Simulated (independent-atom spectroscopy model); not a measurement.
Calculated for a thin film: kinematic factor at the mean atomic weight, Rutherford cross section in the laboratory frame with L'Ecuyer screening, area = atoms × cross section. Energy loss, isotope splitting and nuclear resonances are left out, resolution is ideal, and atoms about as light as the ion give no peak. Conditions: 1.5 MeV ⁴He ions, scattering angle 170°.

Question: Which composition gives this spectrum?

```
energy (keV)  relative intensity
         544                 5.9
        1282                56.9
        1350                56.2
        1390               100.0
```

In this model the signal per atom, relative to the largest, is 0.00838 for the peak at 544, 0.284 for the peak at 1282, 0.562 for the peak at 1350, 1.00 for the peak at 1390.

A. SmBiRu₂O₇
B. Sm₃BiRu₄O₁₄
C. Sm₂Bi₂RuO₆
D. SmBi₃Ru₄O₁₄

Answer: A. Assignments: 544 O, 1282 Ru, 1350 Sm, 1390 Bi. Intensity over signal per atom gives O 5.9/0.00838 ≈ 700, Ru 56.9/0.284 ≈ 200, Sm 56.2/0.562 ≈ 100, Bi 100.0/1.00 ≈ 100, in the ratio 7 : 2 : 1 : 1.
